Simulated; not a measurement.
CsBr (CsCl type, Pm-3m) at seven volumes, PBE (plane waves, PAW), scaled uniformly. One row is withheld.

| V (Å³/atom) | P (GPa) | gap on the k-mesh (eV) |
|---|---|---|
| 38.482 | 1.47 | 4.61 |
| 39.750 | 0.89 | 4.49 |
| 41.019 | 0.41 | 4.37 |
| 42.287 | 0.00 | 4.25 |
| 43.556 | ? | ? |
| 44.825 | -0.61 | 4.05 |
| 46.093 | -0.85 | 3.96 |

### Question
Fit the shown pressures and predict the withheld one.

### Answer
P = (3/2)B₀(x^(7/2) − x^(5/2))[1 + (3/4)(B′ − 4)(x − 1)] with x = (V₀/V)^(2/3). Least squares on the six rows gives V₀ = 42.301 Å³/atom, B₀ = 12.2 GPa, B′ = 5.02. At V = 43.556, x = 0.9807 and P = -0.33 GPa. The run itself gave -0.33 GPa.

### Question
Do the same for the gap.

### Answer
A parabola in y = ln(V/V₀) gives E_g = 4.25 + (-3.6)y + (2)y² eV; at y = 0.0292 that is 4.15 eV. The run gave 4.15 eV.

The PBE relaxation kept the symmetry of its start. Spin–orbit coupling is left out wherever it is not named.

Potentials: the later of the program's two PAW sets.
